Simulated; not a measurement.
LaTe₂ in space group P4/nmm (No. 129; Te on 2a, Te on 2c, La on 2c) under volume change, PBEsol (plane waves, PAW), shape and atoms relaxed at each volume.

```tsv
V (Å³/atom)	E − E(relaxed) (meV/atom)	P (GPa)
27.902	53.7	6.75
28.822	22.6	4.14
29.742	5.4	1.92
30.662	0.0	0.00
31.581	4.8	-1.64
32.501	18.4	-3.05
33.421	39.4	-4.25
```

Task: What does a third-order Birch–Murnaghan fit give for V₀, B₀ and B′?

Result: V₀ = 30.66 Å³/atom, B₀ = 58.9 GPa, B′ = 4.1.

The workflow started from an entry of the Crystallography Open Database (COD), which files this formula under 2 space groups. Whether it is the stable phase at ambient conditions was not checked. Symmetry was held in the PBEsol relaxation; whether a distortion lowers the energy is not shown. Scalar-relativistic: spin–orbit coupling is off unless named, which matters more the heavier the elements.

Potentials: the later of the program's two PAW sets.
